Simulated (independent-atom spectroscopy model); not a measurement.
## X-ray reflectivity of CuO / GaAs / Al₂O₃

Calculated: specular X-ray reflectivity by Parratt recursion with Névot-Croce roughness and Henke factors; no beam divergence or background; θ is the grazing angle of incidence, not 2θ. Photon energy 6930.3 eV; layers from the top.

```tsv
layer	density (g/cm³)	thickness (nm)	roughness of its top (nm)
CuO	6.05	17.8	0.88
GaAs	4.8	6.14	0.96
Al₂O₃	3.95	substrate	0.28
```

```csv
θ (°),log₁₀ R
0.1,-0.01
0.15,-0.01
0.2,-0.01
0.25,-0.02
0.3,-0.03
0.35,-0.06
0.4,-0.25
0.45,-0.98
0.5,-1.53
0.55,-1.49
0.6,-1.69
0.65,-2.08
0.7,-2.48
0.75,-2.49
0.8,-2.43
0.85,-2.58
0.9,-2.97
0.95,-3.38
1,-3.24
1.05,-3.17
1.1,-3.34
1.15,-3.71
1.2,-3.98
1.25,-3.96
1.3,-3.98
1.35,-4.11
1.4,-4.26
1.45,-4.45
1.5,-4.74
1.55,-4.89
1.6,-4.77
1.65,-4.77
1.7,-5.03
1.75,-5.60
1.8,-5.63
1.85,-5.36
1.9,-5.44
1.95,-5.88
2,-6.34
2.05,-6.07
```

The reflectivity stays below one half from 0.45° on. Away from its ends the grid shows 7 minima deeper than 0.02 in log₁₀ R, and log₁₀ R is -6.1 at 2.05°.
